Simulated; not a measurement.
## AcO in the PbO-type structure

Computed with an electronic-structure code (plane waves, PAW, 600 eV cutoff): PBEsol, scalar-relativistic, no spin polarisation, Γ-centred 8×8×6 mesh, 0.05 eV Gaussian smearing. The datasets are the program's generated set soft_2.

```cif
data_structure
_symmetry_space_group_name_H-M 'P4/nmm:1'
_symmetry_Int_Tables_number 129
_cell_length_a 4.2861
_cell_length_b 4.2861
_cell_length_c 6.2729
_cell_angle_alpha 90.000
_cell_angle_beta 90.000
_cell_angle_gamma 90.000
_cell_volume 115.24
loop_
_atom_site_label
_atom_site_type_symbol
_atom_site_symmetry_multiplicity
_atom_site_Wyckoff_symbol
_atom_site_fract_x
_atom_site_fract_y
_atom_site_fract_z
_atom_site_occupancy
Ac1 Ac 2 c 0.50000 0.00000 0.19287 1
O1 O 2 a 0.00000 0.00000 0.00000 1
```

The structure was built from a prototype; whether the compound forms in it isn't claimed.

Q: Which orbitals carry the states at the Fermi level, and how many states are there?

A: Within 0.1 eV of it: Ac 6d 73 %, Ac 7s 10 %, Ac 5f 9 % (shares among the projected shells). The density of states at the Fermi level is about 2.6 states/eV per cell, averaged over 0.3 eV.

Density of states (tetrahedra, averaged over 0.5 eV; states/eV per cell of 4 atoms; energy in eV from the Fermi level; projections on Löwdin-orthogonalised atomic orbitals, summed over sites):

```csv
E,total,Ac 6d,Ac 5f,O 2p,Ac 7s,Ac 6p
-5.60,2.7,0.5,0.1,1.9,0.1,0.0
-5.10,9.2,1.6,0.3,6.5,0.2,0.4
-4.60,7.0,1.0,0.3,5.3,0.1,0.3
-4.10,4.6,0.3,0.3,3.7,0.1,0.2
-3.60,0.4,0.0,0.0,0.3,0.0,0.0
-3.10,0.0,0.0,0.0,0.0,0.0,0.0
-2.60,0.0,0.0,0.0,0.0,0.0,0.0
-2.10,0.0,0.0,0.0,0.0,0.0,0.0
-1.60,0.2,0.0,0.0,0.0,0.2,0.0
-1.10,0.6,0.1,0.0,0.1,0.4,0.0
-0.60,1.4,0.5,0.1,0.1,0.6,0.1
-0.10,2.6,1.7,0.2,0.1,0.3,0.1
0.40,2.0,1.4,0.3,0.1,0.1,0.0
0.90,2.1,1.4,0.3,0.1,0.1,0.0
1.40,2.2,1.3,0.5,0.2,0.1,0.0
1.90,2.7,1.5,0.8,0.2,0.1,0.0
2.40,2.1,1.3,0.5,0.1,0.1,0.0
2.90,5.4,3.7,1.0,0.3,0.2,0.0
3.40,7.7,4.3,2.3,0.3,0.4,0.0
3.90,3.9,1.5,1.8,0.1,0.2,0.0
4.40,7.8,1.8,5.1,0.2,0.2,0.0
4.90,10.5,2.0,7.7,0.2,0.3,0.0
```

A formal count (Ac³⁺, O²⁻) leaves 1 electron a formula unit beyond the anions' closed shells. It goes into the bands above the anion p states, which fits the metal found.

For elements this heavy, spin–orbit coupling would shift levels and gaps; it isn't included here.

The PBEsol single point behind this (4 atoms in its input) took 25 s (wall time) on 4 threads of Intel Xeon Platinum 8488C (Sapphire Rapids), with a peak memory of 1.2 GiB. Launch command: `dft run input.yaml --threads 4 --pin off --max-ram 4096MiB --backend cpu --events-out ev --progress --plain --runs-dir out`. The host was shared with other jobs. The program was a development build.
